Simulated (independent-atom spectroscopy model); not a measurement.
## X-ray reflectivity of GaAs / Si

Model calculation of the specular X-ray reflectivity by Parratt recursion with Névot-Croce roughness and Henke factors; no beam divergence or background; θ is the grazing angle of incidence, not 2θ. Photon energy 6930.3 eV; layers from the top.

| layer | density (g/cm³) | thickness (nm) | roughness of its top (nm) |
| --- | --- | --- | --- |
| GaAs | 4.82 | 6.67 | 0.35 |
| Si | 2.33 | substrate | 0.86 |

(θ (°), log₁₀ R): (0.100, -0.01), (0.150, -0.02), (0.200, -0.03), (0.250, -0.06), (0.300, -0.39), (0.350, -0.63), (0.400, -0.85), (0.450, -1.07), (0.500, -1.30), (0.550, -1.54), (0.600, -1.80), (0.650, -2.08), (0.700, -2.38), (0.750, -2.68), (0.800, -2.95), (0.850, -3.10), (0.900, -3.13), (0.950, -3.11), (1.000, -3.09), (1.050, -3.10), (1.100, -3.13), (1.150, -3.19), (1.200, -3.27), (1.250, -3.37), (1.300, -3.49), (1.350, -3.63), (1.400, -3.77), (1.450, -3.91), (1.500, -4.03), (1.550, -4.12), (1.600, -4.18), (1.650, -4.22), (1.700, -4.24), (1.750, -4.26), (1.800, -4.29), (1.850, -4.33), (1.900, -4.38), (1.950, -4.44), (2.000, -4.51), (2.050, -4.59), (2.100, -4.67), (2.150, -4.74), (2.200, -4.82), (2.250, -4.89), (2.300, -4.95), (2.350, -5.00), (2.400, -5.05), (2.450, -5.10), (2.500, -5.14), (2.550, -5.19), (2.600, -5.24), (2.650, -5.29), (2.700, -5.34), (2.750, -5.40), (2.800, -5.45), (2.850, -5.51), (2.900, -5.57), (2.950, -5.62), (3.000, -5.68), (3.050, -5.73)

The reflectivity stays below one half from 0.3° on. Away from its ends the grid shows 1 minimum deeper than 0.02 in log₁₀ R, and log₁₀ R is -5.7 at 3.05°.
